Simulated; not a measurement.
Problem. SiRu (CsCl type, Pm-3m) is relaxed with the unnamed program at the r²SCAN level (PAW). What lattice parameters of the conventional cell result?

Solution. a = 2.914 Å.

Problem. Is it a metal or does it have a gap at this level?

Solution. No gap at this level.

The workflow started from a Materials Project entry (that database holds measured and hypothetical structures alike); the Crystallography Open Database copy checked does not list it. Whether it is the stable phase at ambient conditions was not checked. Symmetry was held in the r²SCAN relaxation; its stability against distortions is not shown here. No spin polarisation was allowed. Spin–orbit coupling is left out wherever it is not named.

Potentials: the earlier of the program's two PAW sets.
